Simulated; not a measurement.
Values for one crystal, relaxed and computed with DFT-r²SCAN with PAW potentials; other levels are named.

| Item | Value |
|---|---|
| Volume per atom | 24.67 Å³ |
| Electronic character | metallic (no gap) |
| Bulk modulus (Birch–Murnaghan fit) | 415 kbar |
| Pressure derivative B′ | 3.6 |
| Density of states at the Fermi level | 0.46 states/eV per atom (mean over ±0.08 eV) |
| Formation energy from the elements (no fitted shifts) | -7.6 kJ/mol-atom |

Question: Which compound is it?
A) Gd2In, P6_3/mmc (In on 2c, Gd on 2d, Gd on 2a)
B) GdCu5, P6/mmm (Cu on 3g, Cu on 2c, Gd on 1a)
C) GdMg3, Fm-3m (Gd on 4a, Mg on 4b, Mg on 8c)
D) AlRu, CsCl type

Answer: C, GdMg3, Fm-3m (Gd on 4a, Mg on 4b, Mg on 8c)

The workflow started from an entry of the Crystallography Open Database (COD). Its standing as an ambient phase is unchecked. Symmetry was held in the r²SCAN relaxation; its stability against distortions is not shown here. Magnetic state: ferromagnetic, the only order run, not a proven ground state. The cell computed holds one magnetic atom, so no antiferromagnetic order was within reach. The 4f shell is in the valence, and the state reached may lie above the lowest one. Other orbital occupations within this spin state were not tried. No Hubbard U is applied. The references are the lowest solids computed at this level, not always the standard phases. Scalar-relativistic: spin–orbit coupling is off unless named, which matters more the heavier the elements.

Potentials: the later of the program's two PAW sets.
